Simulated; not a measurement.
A starting guess for BeAg:

```xyz
2
Lattice="3.0057 0.0000 0.0000 0.0000 3.0057 0.0000 0.0000 0.0000 3.0057" Properties=species:S:1:pos:R:3 pbc="T T T"
Be     0.0000     0.0000     0.0000
Ag     1.5028     1.5028     1.5028
```

What pressure does plane-wave PAW PBEsol find here?

-10.5 GPa.

Cell and atoms are relaxed under the start's symmetry. What changes?

The volume shrinks by 9.3 % and the energy changes by -46 meV/atom; space group Pm-3m. Structure at the end of this first relaxation, on a coarse k-mesh:
```xyz
2
Lattice="2.9094 0.0000 0.0000 0.0000 2.9094 0.0000 0.0000 0.0000 2.9094" Properties=species:S:1:pos:R:3 pbc="T T T"
Be     0.0000     0.0000     0.0000
Ag     1.4547     1.4547     1.4547
```

The start of the workflow was typed in or built on a structure type; neither database checked (COD, Materials Project) lists it. Whether it is the stable phase at ambient conditions was not checked. The cell was relaxed with PBEsol under the symmetry of its start; its stability against distortions is not shown here. No spin polarisation was allowed.

Potentials: the earlier of the program's two PAW sets. The files were generated under PBE; for other functionals the program regenerates the frozen cores, and for LDA and PBEsol the local potential too.
